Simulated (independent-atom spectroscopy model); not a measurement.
**X-ray fluorescence of Er₄LuNi₁₀B₁₀C₅**

Material: Er₄LuNi₁₀B₁₀C₅, density 8.316 g/cm³ (from a DFT-relaxed cell). Calculated with the Sherman equation for a thick sample under monochromatic light: primary fluorescence only, ideal detector. Only a fixed set of main lines is modelled (Kα, Kβ; from Sc Lℓ, Lη, Lα, Lβ1-4,6,15, Lγ1-3; from Gd Mα and Mβ, which are rough), and Siegbahn partners within 80 eV are merged at their weighted mean. Lines under 1 keV or 0.3 % are left out.

Conditions: 15 keV photons, incidence 45°, take-off 45° from the surface.

| energy (keV) | assignment | relative intensity | depth (μm) |
| --- | --- | --- | --- |
| 1.405 | Er Mα1,2 | 0.32 | 0.31 |
| 6.151 | Er Lℓ | 1.2 | 3.2 |
| 6.753 | Lu Lℓ | 0.49 | 3.8 |
| 6.944 | Er Lα1,2 | 33.7 | 3.9 |
| 7.058 | Er Lη | 0.57 | 4.0 |
| 7.472 | Ni Kα1,2 | 100.0 | 4.4 |
| 7.650 | Lu Lα1,2 | 13.1 | 4.5 |
| 7.745 | Er Lβ4 | 4.2 | 4.6 |
| 7.811 | Er Lβ1 | 24.6 | 4.7 |
| 7.909 | Er Lβ6 | 0.41 | 4.7 |
| 7.939 | Er Lβ3 | 5.9 | 4.8 |
| 8.189 | Er Lβ2,15 | 7.2 | 5.0 |
| 8.265 | Ni Kβ1,3 | 15.5 | 5.0 |
| 8.607 | Lu Lβ4 | 0.73 | 2.6 |
| 8.709 | Lu Lβ1 | 4.7 | 2.6 |
| 8.847 | Lu Lβ3 | 1.0 | 2.7 |
| 9.048 | Lu Lβ2,15 | 1.4 | 2.8 |
| 9.088 | Er Lγ1 | 2.6 | 2.8 |
| 9.412 | Er Lγ2,3 | 1.3 | 2.5 |
| 10.144 | Lu Lγ1 | 0.89 | 2.7 |
| 10.490 | Lu Lγ2,3 | 0.46 | 2.8 |

The depth is the 1/e sampling depth of each line in this geometry.

No peak is listed for B, C: its lines are not excited, lie outside the range or fall under the cut.
